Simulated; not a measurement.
A run. Input:

Input:
```yaml
crystal:
  lattice:
    - [2.8458517564, 0.0, 0.0]
    - [-1.4229258782, 2.4645799165, 0.0]
    - [0.0, 0.0, 14.2474311626]
  atoms:
    - { symbol: Ga, position: [0.3333333333, 0.6666666667, 0.75] }
    - { symbol: Ga, position: [0.6666666667, 0.3333333333, 0.25] }
    - { symbol: Mo, position: [0.3333333333, 0.6666666667, 0.0956121234] }
    - { symbol: Mo, position: [0.6666666667, 0.3333333333, 0.5956121234] }
    - { symbol: Mo, position: [0.6666666667, 0.3333333333, 0.9043878766] }
    - { symbol: Mo, position: [0.3333333333, 0.6666666667, 0.4043878766] }
    - { symbol: N, position: [0.0, 0.0, 0.0] }
    - { symbol: N, position: [0.0, 0.0, 0.5] }
kpoints:
  mp_grid: { grid: [24, 24, 5] }
hamiltonian:
  xc: pbesol
  pseudopotentials: { paw: { folder: ./paw }, kind: paw }
scf:
  occupations: { method: fermi_dirac, width: 0.1 }
elastic: { mode: relaxed_ion, stencil: two_point, amplitude: 0.005, f_tol: 0.0005 }
```

Output (shortened):

```
Pseudopotential: Ga, paw, valence charge 13
Pseudopotential: Mo, paw, valence charge 14
Pseudopotential: N, paw, valence charge 5
Functional definition: PBEsol
Crystal: 8 atoms, lattice volume = 99.929 Å³
Basis set: ecut = 420 eV, 1967 PW (Γ), exchange–correlation on 40×40×192 points (8 copies of the dense FFT grid, shifted against one another)
Bands: 56, of which v1, the nominal top of the filled ones, is band 46 counted from 1 (45 counted from 0)
Symmetry: 24 space group operations
Space group: P63/mmc (ITA 194), of the structure as read, at distance tolerance 4.6e-5 Å
k-points: 183 of 2880
the search or the solves at the SCF's close seem to have found levels that the self-consistency loop had missed (the run counts 1) …
SCF 1 converged in 16 iterations: F = -27835.593182 eV  dr2 = 5.86e-14
relax step   1: F+E_penalty+E_count = -27835.59318151 eV  Δ(F+E_penalty+E_count) = +0.000e0 eV  max|allowed force component| = 5.591e-2 eV/Å  Δτ_max = 0.0000 Å  (16 SCF iters, accepted)
Crystal: 8 atoms, lattice volume = 99.929 Å³
SCF 2 converged in 13 iterations: F = -27835.593493 eV  dr2 = 1.55e-14
relax step   2: F+E_penalty+E_count = -27835.59349303 eV  Δ(F+E_penalty+E_count) = -3.115e-4 eV  max|allowed force component| = 1.632e-3 eV/Å  Δτ_max = 0.0027 Å  (13 SCF iters, accepted)
Crystal: 8 atoms, lattice volume = 99.929 Å³
SCF 3 converged in 8 iterations: F = -27835.593493 eV  dr2 = 2.42e-14
relax step   3: F+E_penalty+E_count = -27835.59349330 eV  Δ(F+E_penalty+E_count) = -2.650e-7 eV  max|allowed force component| = 2.909e-6 eV/Å  Δτ_max = 0.0001 Å  (8 SCF iters, accepted)
Crystal: 8 atoms, lattice volume = 99.929 Å³
SCF 4 converged in 13 iterations: F = -27835.593493 eV  dr2 = 1.66e-19
Crystal: 8 atoms, lattice volume = 99.429 Å³
Symmetry: 8 space group operations
k-points: 471 of 2880
SCF 5 converged in 13 iterations: F = -27835.590600 eV  dr2 = 2.87e-14
relax step   1: F+E_penalty+E_count = -27835.59060037 eV  Δ(F+E_penalty+E_count) = +0.000e0 eV  max|allowed force component| = 5.617e-2 eV/Å  Δτ_max = 0.0000 Å  (13 SCF iters, accepted)
Crystal: 8 atoms, lattice volume = 99.429 Å³
SCF 6 converged in 11 iterations: F = -27835.591151 eV  dr2 = 6.01e-15
relax step   2: F+E_penalty+E_count = -27835.59115142 eV  Δ(F+E_penalty+E_count) = -5.511e-4 eV  max|allowed force component| = 1.905e-2 eV/Å  Δτ_max = 0.0038 Å  (11 SCF iters, accepted)
Crystal: 8 atoms, lattice volume = 99.429 Å³
SCF 7 converged in 10 iterations: F = -27835.591270 eV  dr2 = 2.63e-14
relax step   3: F+E_penalty+E_count = -27835.59127043 eV  Δ(F+E_penalty+E_count) = -1.190e-4 eV  max|allowed force component| = 9.585e-3 eV/Å  Δτ_max = 0.0023 Å  (10 SCF iters, accepted)
Crystal: 8 atoms, lattice volume = 99.429 Å³
SCF 8 converged in 10 iterations: F = -27835.591318 eV  dr2 = 1.49e-14
relax step   4: F+E_penalty+E_count = -27835.59131843 eV  Δ(F+E_penalty+E_count) = -4.800e-5 eV  max|allowed force component| = 2.864e-4 eV/Å  Δτ_max = 0.0021 Å  (10 SCF iters, accepted)
Crystal: 8 atoms, lattice volume = 99.429 Å³
SCF 9 converged in 13 iterations: F = -27835.591318 eV  dr2 = 1.71e-19
Crystal: 8 atoms, lattice volume = 100.429 Å³
Basis set: ecut = 420 eV, 1979 PW (Γ), exchange–correlation on 40×40×192 points (8 copies of the dense FFT grid, shifted against one another)
SCF 10 converged in 14 iterations: F = -27835.590854 eV  dr2 = 4.64e-15
relax step   1: F+E_penalty+E_count = -27835.59085442 eV  Δ(F+E_penalty+E_count) = +0.000e0 eV  max|allowed force component| = 5.602e-2 eV/Å  Δτ_max = 0.0000 Å  (14 SCF iters, accepted)
Crystal: 8 atoms, lattice volume = 100.429 Å³
SCF 11 converged in 11 iterations: F = -27835.591577 eV  dr2 = 4.87e-15
relax step   2: F+E_penalty+E_count = -27835.59157684 eV  Δ(F+E_penalty+E_count) = -7.224e-4 eV  max|allowed force component| = 6.564e-3 eV/Å  Δτ_max = 0.0069 Å  (11 SCF iters, accepted)
Crystal: 8 atoms, lattice volume = 100.429 Å³
SCF 12 converged in 9 iterations: F = -27835.591587 eV  dr2 = 3.53e-14
relax step   3: F+E_penalty+E_count = -27835.59158673 eV  Δ(F+E_penalty+E_count) = -9.886e-6 eV  max|allowed force component| = 3.106e-4 eV/Å  Δτ_max = 0.0012 Å  (9 SCF iters, accepted)
Crystal: 8 atoms, lattice volume = 100.429 Å³
SCF 13 converged in 13 iterations: F = -27835.591587 eV  dr2 = 1.97e-19
Crystal: 8 atoms, lattice volume = 99.429 Å³
Basis set: ecut = 420 eV, 1955 PW (Γ), exchange–correlation on 40×40×192 points (8 copies of the dense FFT grid, shifted against one another)
SCF 14 converged in 12 iterations: F = -27835.589803 eV  dr2 = 5.65e-14
relax step   1: F+E_penalty+E_count = -27835.58980308 eV  Δ(F+E_penalty+E_count) = +0.000e0 eV  max|allowed force component| = 1.848e-2 eV/Å  Δτ_max = 0.0000 Å  (12 SCF iters, accepted)
Crystal: 8 atoms, lattice volume = 99.429 Å³
SCF 15 converged in 9 iterations: F = -27835.589837 eV  dr2 = 5.34e-14
relax step   2: F+E_penalty+E_count = -27835.58983680 eV  Δ(F+E_penalty+E_count) = -3.372e-5 eV  max|allowed force component| = 1.425e-4 eV/Å  Δτ_max = 0.0009 Å  (9 SCF iters, accepted)
Crystal: 8 atoms, lattice volume = 99.429 Å³
SCF 16 converged in 13 iterations: F = -27835.589837 eV  dr2 = 6.64e-19
Crystal: 8 atoms, lattice volume = 100.429 Å³
SCF 17 converged in 12 iterations: F = -27835.590986 eV  dr2 = 9.90e-14
relax step   1: F+E_penalty+E_count = -27835.59098590 eV  Δ(F+E_penalty+E_count) = +0.000e0 eV  max|allowed force component| = 2.101e-2 eV/Å  Δτ_max = 0.0000 Å  (12 SCF iters, accepted)
Crystal: 8 atoms, lattice volume = 100.429 Å³
SCF 18 converged in 9 iterations: F = -27835.591030 eV  dr2 = 7.18e-14
relax step   2: F+E_penalty+E_count = -27835.59103019 eV  Δ(F+E_penalty+E_count) = -4.428e-5 eV  max|allowed force component| = 3.261e-4 eV/Å  Δτ_max = 0.0010 Å  (9 SCF iters, accepted)
Crystal: 8 atoms, lattice volume = 100.429 Å³
SCF 19 converged in 13 iterations: F = -27835.591030 eV  dr2 = 2.31e-18
Crystal: 8 atoms, lattice volume = 99.928 Å³
Symmetry: 4 space group operations
k-points: 757 of 2880
SCF 20 converged in 11 iterations: F = -27835.592449 eV  dr2 = 2.52e-14
relax step   1: F+E_penalty+E_count = -27835.59244938 eV  Δ(F+E_penalty+E_count) = +0.000e0 eV  max|allowed force component| = 2.060e-2 eV/Å  Δτ_max = 0.0000 Å  (11 SCF iters, accepted)
Crystal: 8 atoms, lattice volume = 99.928 Å³
SCF 21 converged in 8 iterations: F = -27835.592558 eV  dr2 = 3.48e-14
relax step   2: F+E_penalty+E_count = -27835.59255783 eV  Δ(F+E_penalty+E_count) = -1.085e-4 eV  max|allowed force component| = 1.519e-2 eV/Å  Δτ_max = 0.0015 Å  (8 SCF iters, accepted)
Crystal: 8 atoms, lattice volume = 99.928 Å³
SCF 22 converged in 10 iterations: F = -27835.592632 eV  dr2 = 1.80e-14
relax step   3: F+E_penalty+E_count = -27835.59263179 eV  Δ(F+E_penalty+E_count) = -7.396e-5 eV  max|allowed force component| = 2.353e-2 eV/Å  Δτ_max = 0.0044 Å  (10 SCF iters, accepted)
Crystal: 8 atoms, lattice volume = 99.928 Å³
SCF 23 converged in 9 iterations: F = -27835.592686 eV  dr2 = 6.43e-14
relax step   4: F+E_penalty+E_count = -27835.59268646 eV  Δ(F+E_penalty+E_count) = -5.467e-5 eV  max|allowed force component| = 1.695e-4 eV/Å  Δτ_max = 0.0012 Å  (9 SCF iters, accepted)
Crystal: 8 atoms, lattice volume = 99.928 Å³
SCF 24 converged in 13 iterations: F = -27835.592686 eV  dr2 = 7.65e-19
Crystal: 8 atoms, lattice volume = 99.928 Å³
SCF 25 converged in 11 iterations: F = -27835.592449 eV  dr2 = 2.54e-14
relax step   1: F+E_penalty+E_count = -27835.59244938 eV  Δ(F+E_penalty+E_count) = +0.000e0 eV  max|allowed force component| = 2.060e-2 eV/Å  Δτ_max = 0.0000 Å  (11 SCF iters, accepted)
Crystal: 8 atoms, lattice volume = 99.928 Å³
SCF 26 converged in 10 iterations: F = -27835.592685 eV  dr2 = 9.29e-15
relax step   2: F+E_penalty+E_count = -27835.59268527 eV  Δ(F+E_penalty+E_count) = -2.359e-4 eV  max|allowed force component| = 2.152e-3 eV/Å  Δτ_max = 0.0059 Å  (10 SCF iters, accepted)
Crystal: 8 atoms, lattice volume = 99.928 Å³
SCF 27 converged in 9 iterations: F = -27835.592686 eV  dr2 = 1.52e-14
relax step   3: F+E_penalty+E_count = -27835.59268623 eV  Δ(F+E_penalty+E_count) = -9.602e-7 eV  max|allowed force component| = 6.466e-4 eV/Å  Δτ_max = 0.0002 Å  (9 SCF iters, accepted)
Crystal: 8 atoms, lattice volume = 99.928 Å³
SCF 28 converged in 9 iterations: F = -27835.592686 eV  dr2 = 1.88e-15
relax step   4: F+E_penalty+E_count = -27835.59268647 eV  Δ(F+E_penalty+E_count) = -2.407e-7 eV  max|allowed force component| = 8.505e-5 eV/Å  Δτ_max = 0.0004 Å  (9 SCF iters, accepted)
Crystal: 8 atoms, lattice volume = 99.928 Å³
SCF 29 converged in 13 iterations: F = -27835.592686 eV  dr2 = 2.76e-19
SCF converged after 13 iterations
Stability not checked: this state was not tested for a lower state beside it, because too few of the mixer's solves of this state at the end of the SCF gave a …
Free energy (F): -27835.593493 eV
Harris-Foulkes:  -27835.593493 eV  (|F-HF|=3.64e-12)
Internal energy: -27835.387286 eV  (E = F + TS)
E sigma→0 (E₀):  -27835.490390 eV
Entropy (-TS):   -0.206207 eV (-25.776 meV/atom)
Fermi energy:    19.011395 eV
--- Per-component energies (eV) ---
  E_band       = -121.687899
  E_kinetic    = 2178.931497
  E_local      = -5415.366521  (includes V_loc(G=0)·N_el)
  E_nonlocal   = 487.028901
  E_hartree    = 2631.719048
  E_xc         = -948.213319
  E_vxc        = -1144.166487  (∫ρ·V_xc dr)
  E_paw        = -16764.539864  (= ΣΔE_a)
  E_vpaw       = -1491.554870  (= ΣTr[D̂ρ^β])
  E_aug_tail   = 0.001484  (compensation charges beyond the density's cutoff)
  E_ewald      = -10007.567868
  E_core_change = 2.619356  (= ΣΔE_core)
  E_smearing   = -0.206207  (= −TS)
  E_closure    =  0.000000  (closes the sum)
  Σ components = -27835.593493   (vs F -27835.593493, Δ=0.00e0)
--- Forces (eV/Å), atoms counted from 1 ---
  atom   1  Ga     0.00000000     0.00000000     0.00000000
  atom   2  Ga     0.00000000     0.00000000     0.00000000
  atom   3  Mo     0.00000000     0.00000000    -0.00000289
  atom   4  Mo     0.00000000     0.00000000    -0.00000289
  atom   5  Mo     0.00000000     0.00000000     0.00000289
  atom   6  Mo     0.00000000     0.00000000     0.00000289
  atom   7  N      0.00000000     0.00000000     0.00000000
  atom   8  N      0.00000000     0.00000000     0.00000000
  max |Σ_I F_I| component: 1.39e-17 eV/Å
--- Stress (GPa, compression-positive) ---
        0.026954       0.000000       0.000000
        0.000000       0.026954       0.000000
        0.000000       0.000000       0.187124
  P = ⅓ Tr σ = 0.0803 GPa (0.803 kbar)
--- Band table (eV; the first three rows and the last of 183) ---
  k-point 0: bands = ["-42.5625", "-42.5623", "-42.5299", "-42.5297", "-16.9955", "-16.9886", "-16.6383", "-16.6308", "-16.1518", "-16.1518", "-16.1517", "-16.1517", "-16.1369", "-16.1369", "-16.1368", "-16.1368", "2.0534", "2.0813", "3.8831", "3.8831", …
  k-point 1: bands = ["-42.5624", "-42.5623", "-42.5299", "-42.5297", "-16.9949", "-16.9893", "-16.6375", "-16.6315", "-16.1518", "-16.1518", "-16.1517", "-16.1517", "-16.1369", "-16.1369", "-16.1368", "-16.1368", "2.0560", "2.0786", "3.8831", "3.8831", …
  k-point 2: bands = ["-42.5624", "-42.5623", "-42.5298", "-42.5297", "-16.9932", "-16.9910", "-16.6356", "-16.6333", "-16.1518", "-16.1518", "-16.1518", "-16.1518", "-16.1368", "-16.1368", "-16.1368", "-16.1368", "2.0630", "2.0716", "3.8831", "3.8831", …
  k-point 182: bands = ["-42.3804", "-42.3804", "-42.3803", "-42.3803", "-16.9370", "-16.9370", "-16.8561", "-16.8561", "-16.8551", "-16.8551", "-16.8333", "-16.8333", "-16.5660", "-16.5660", "-16.5639", "-16.5639", "3.0540", "3.0570", "3.9631", "3.9631", …
--- Elastic constants: 3 strain directions × 2 members + reference (group order 24) ---
  dense FFT box of the reference and of every strained cell: 20×20×96
  strains applied: 11, 33, 23; error gains …
  reference relaxed by the batch: 3 steps …
  largest displacement 2.8e-3 Å; the constants are those of the deck's cell at these positions:
  atoms:
    - { symbol: Ga, position: [0.3333333333333333, 0.6666666666666666, 0.7500000000000001] }
    - { symbol: Ga, position: [0.6666666666666666, 0.3333333333333333, 0.25000000000000006] }
    - { symbol: Mo, position: [0.3333333333333333, 0.6666666666666666, 0.09580773664050872] }
    - { symbol: Mo, position: [0.6666666666666666, 0.3333333333333333, 0.5958077366405089] }
    - { symbol: Mo, position: [0.6666666666666666, 0.3333333333333333, 0.9041922633594914] }
    - { symbol: Mo, position: [0.3333333333333333, 0.6666666666666666, 0.4041922633594914] }
    - { symbol: N, position: [0.0, 0.0, 0.0] }
    - { symbol: N, position: [0.0, 0.0, 0.5000000000000001] }
  C = ∂σ_k/∂η_j (tension-positive GPa; Voigt order 11 22 33 23 13 12):
       261.819    225.416    200.347      0.000      0.000      0.000
       225.416    261.819    200.347      0.000      0.000      0.000
       200.467    200.467    393.148      0.000      0.000      0.000
         0.000      0.000      0.000    102.747      0.000      0.000
         0.000      0.000      0.000      0.000    102.747      0.000
         0.000      0.000      0.000      0.000      0.000     18.202
  reference stress σ⁰ (GPa):     -0.027     -0.027     -0.187      0.000      0.000      0.000
  moduli (Voigt/Reuss/Hill, GPa): K = 241.03/235.70/238.37   G = 64.11/35.13/49.62   E = 139.19   ν = 0.403
  mechanically stable: yes (min eigenvalue of sym C = 18.20 GPa)
  strain η (Voigt 11):  stress-route row diagonal C_11 = 261.82 GPa, energy-path curvature d²(F+E_count+ΔE)/dδ²/Ω₀ = 261.41 GPa
         δ    σ_11 (GPa)             F (eV)   n_scf  n_hpsi   n_pw
    -5.000e-3      -1.3840      -27835.5913184      13  517573   1968   relax 4 steps, max|allowed force component| 2.86e-4 eV/Å
     5.000e-3       1.2341      -27835.5915867      13  516531   1984   relax 3 steps, max|allowed force component| 3.11e-4 eV/Å
  strain η (Voigt 33):  stress-route row diagonal C_33 = 393.15 GPa, energy-path curvature d²(F+E_count+ΔE)/dδ²/Ω₀ = 393.13 GPa
         δ    σ_33 (GPa)             F (eV)   n_scf  n_hpsi   n_pw
    -5.000e-3      -2.1711      -27835.5898368      13  202622   1962   relax 2 steps, max|allowed force component| 1.43e-4 eV/Å
     5.000e-3       1.7604      -27835.5910302      13  197521   1982   relax 2 steps, max|allowed force component| 3.26e-4 eV/Å
  strain η (Voigt 23):  stress-route row diagonal C_44 = 102.75 GPa, energy-path curvature d²(F+E_count+ΔE)/dδ²/Ω₀ = 102.87 GPa
         δ    σ_23 (GPa)             F (eV)   n_scf  n_hpsi   n_pw
    -5.000e-3      -0.5137      -27835.5926865      13  827766   1973   relax 4 steps, max|allowed force component| 1.69e-4 eV/Å
     5.000e-3       0.5138      -27835.5926865      13  831408   1973   relax 4 steps, max|allowed force component| 8.50e-5 eV/Å
```

Cost: around 110 core-minutes (rough) on shared cores.

Space group P6_3/mmc. The start of the workflow was typed in or built on a structure type; neither database checked (COD, Materials Project) lists it. Its standing as an ambient phase is unchecked. Symmetry was held in the PBEsol relaxation; its stability against distortions is not shown here. The run is not spin-polarised. As this level gives no gap, shear constants depend on the k-mesh and smearing (Fermi–Dirac, 0.1 eV here). Scalar-relativistic: spin–orbit coupling is off unless named, which matters more the heavier the elements.

Potentials: the earlier of the program's two PAW sets. The files were generated under PBE; for other functionals the program regenerates the frozen cores, and for LDA and PBEsol the local potential too.

The program is a plane-wave DFT code.
